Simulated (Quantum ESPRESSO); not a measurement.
RbCaH₃, space group Pm-3m (No. 221):

```
CELL_PARAMETERS angstrom
      4.54700     0.00000     0.00000
      0.00000     4.54700     0.00000
      0.00000     0.00000     4.54700
ATOMIC_POSITIONS crystal
  Rb 0.00000 0.00000 0.00000
  Ca 0.50000 0.50000 0.50000
  H  0.00000 0.50000 0.50000
  H  0.50000 0.00000 0.50000
  H  0.50000 0.50000 0.00000
```
The cell was made here from an entry of the Crystallography Open Database (unchecked): atoms relaxed with PBE in the measured cell (PBE without dispersion, pw.x of a modified build of Quantum ESPRESSO, symmetry kept).  Stability against distortions was not tested.

| site | Wyckoff letter | site symmetry |
|---|---|---|
| Rb | a | m-3m |
| Ca | b | m-3m |
| H | c | 4/mmm |

Cores are frozen. Against all-electron runs on small test molecules, this scheme's |Vzz| missed by −3 to +1 % on H.

Task: Where does symmetry force the field gradient to vanish or to be axial, and what does the PAW reconstruction of the field gradient on a scalar-relativistic PBE ground state (Quantum ESPRESSO, JTH datasets) give?

Result: 
```
site                                by symmetry  Vzz (a.u.)   η_Q
----  -----------------------------------------  ----------  ----
Rb                        vanishes (cubic site)           0     –
Ca                        vanishes (cubic site)           0     –
H     axial, η = 0 (an axis of order 3 or more)       0.040  0.00
```
